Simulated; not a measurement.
**BaTiO3 with an O vacancy, one structure, two calculations**

Cell: a supercell of BaTiO3 (cubic perovskite type, Pm-3m) built from a refined structure from the COD, with the ions relaxed around the defect (PBE).

```yaml
crystal:
  lattice:
    - [-4.00600, 4.00600, 4.00600]
    - [4.00600, -4.00600, 4.00600]
    - [4.00600, 4.00600, -4.00600]
  atoms:
    - { symbol: Ba, position: [0.50131, 0.50022, 0.50090] }
    - { symbol: Ba, position: [0.00068, 0.99959, 0.50090] }
    - { symbol: Ba, position: [0.00061, 0.50170, 0.00146] }
    - { symbol: Ba, position: [0.49976, 0.00085, 0.00146] }
    - { symbol: Ti, position: [0.00262, 0.98291, 0.98553] }
    - { symbol: Ti, position: [0.49645, 0.50065, 0.99710] }
    - { symbol: Ti, position: [0.50502, 0.00061, 0.50564] }
    - { symbol: Ti, position: [0.99855, 0.51825, 0.51680] }
    - { symbol: O, position: [0.50054, 0.75050, 0.25104] }
    - { symbol: O, position: [0.50072, 0.25048, 0.75120] }
    - { symbol: O, position: [0.00053, 0.75055, 0.75108] }
    - { symbol: O, position: [0.24267, 0.00995, 0.25261] }
    - { symbol: O, position: [0.75822, 0.49131, 0.24953] }
    - { symbol: O, position: [0.75421, 0.00845, 0.76266] }
    - { symbol: O, position: [0.24678, 0.49261, 0.73939] }
    - { symbol: O, position: [0.24397, 0.25339, 0.00877] }
    - { symbol: O, position: [0.75537, 0.76480, 0.00877] }
    - { symbol: O, position: [0.75697, 0.24756, 0.49317] }
    - { symbol: O, position: [0.24561, 0.73620, 0.49317] }
```

Atom numbers follow the list; atoms alike are taken as one site, whose name carries the number of the first.

First run. The numbers come from a DFT calculation (PBE, plane waves and PAW, scalar-relativistic, collinear spin, 420 eV cutoff, Γ-centred 3×3×3 k-points, Fermi–Dirac smearing 0.01 eV, cell charge +1). Start moments as typed (μB): 0 0 0 0 0.5 0 0 0.5 0 0 0 0 0 0 0 0 0 0 0 by atom.

| site | atom | V_zz (10²¹ V/m²) | η | m (μB) |
| --- | --- | --- | --- | --- |
| Ba1 | 1 | 9.80 | 0.12 | 0.00 |
| Ba3 | 3 | 9.83 | 0.11 | 0.00 |
| Ti5 | 5 | 8.54 | 0.01 | 0.05 |
| Ti7 | 7 | -2.04 | 0.02 | 0.00 |
| Ti8 | 8 | 8.52 | 0.01 | 0.05 |
| O9 | 9 | 1.72 | 0.66 | 0.00 |
| O10 | 10 | 1.71 | 0.70 | 0.00 |
| O11 | 11 | 3.51 | 0.00 | 0.00 |
| O12 | 12 | -2.61 | 0.99 | 0.00 |
| O13 | 13 | -2.60 | 1.00 | 0.00 |
| O14 | 14 | 2.54 | 0.91 | 0.00 |
| O15 | 15 | 2.55 | 0.92 | 0.00 |
| O16 | 16 | 2.62 | 0.97 | 0.00 |
| O18 | 18 | 2.63 | 0.96 | 0.00 |

Second run. The same atoms and settings, except that the functional is r2SCAN and the cutoff is 500 eV.

(1) What does the second run give?

Results:

(1) 

```
site  atom   V_zz     η  change of V_zz  m (μB)
 Ba1     1  10.13  0.12           +0.33    0.00
 Ba3     3  10.17  0.11           +0.34    0.00
 Ti5     5   8.53  0.00           -0.01    0.06
 Ti7     7  -2.06  0.01           -0.02    0.00
 Ti8     8   8.50  0.00           -0.02    0.06
  O9     9   2.10  0.62           +0.38    0.00
 O10    10   2.09  0.65           +0.38    0.00
 O11    11   3.85  0.00           +0.34    0.00
 O12    12   2.87  0.98               –    0.00
 O13    13   2.87  0.97               –    0.00
 O14    14   2.83  0.87           +0.29    0.00
 O15    15   2.84  0.88           +0.29    0.00
 O16    16   2.90  0.93           +0.28    0.00
 O18    18   2.91  0.92           +0.28    0.00
```

The largest change of V_zz along a kept axis is on O10, from 1.71 to 2.09. In per cent, |V_zz| changes by +3 on Ba, 0 to +1 on Ti, +10 to +11 on O (all sites that start above 2, bar those whose gradient vanishes or changes sign or whose main axis turns by over 40°). On O12, O13 the largest principal value lies along another axis in the second run, so the two V_zz can't be compared directly. The table leaves out 1 of the 15 sites, with |V_zz| up to 2.05; their tensors move by 0.03 at most along any direction. The statements above cover all sites.

The defect repeats with the cell of 19 atoms, so it feels its images: sites between two images don't show the values beside a lone defect, and zeros or small values of η there can come from the images' arrangement. O carries a gradient in the pure host already, so the values there aren't the defect's effect alone. This high-symmetry form of BaTiO3 is unstable when cold, to polar off-centring of Ti. The symmetry of the cell holds that distortion back, wholly or in part, and it would change the field gradients, the more the larger the distortion. A uniform background compensates the cell's charge. The defect cell has no gap above 0.1 eV on its mesh, so the values can hang on the smearing and the k-mesh. Without spin–orbit coupling (the program notes it for Ba) the gradients can shift by some per cent, and by up to a factor of two, as the program warns.
For the first run: The centre was started off its lattice site, so that it could distort. The cell keeps the host's lattice, where the PBE pressure is 7 GPa (in a charged cell this depends on the convention for the mean potential).
For the second run: The program didn't check the stability of this electronic state in full, so a lower one may lie near.

Of two timed runs behind this (inputs of 19 atoms), the shorter took 54 s of wall time and the longer 93 s, on 4 threads of Intel Xeon Platinum 8488C (Sapphire Rapids). Launch command: `dft run input.yaml --threads 4 --pin off --max-ram 8192MiB --backend cpu --events-out ev --progress --plain --runs-dir out`. The machines were shared, and the program was a development build.
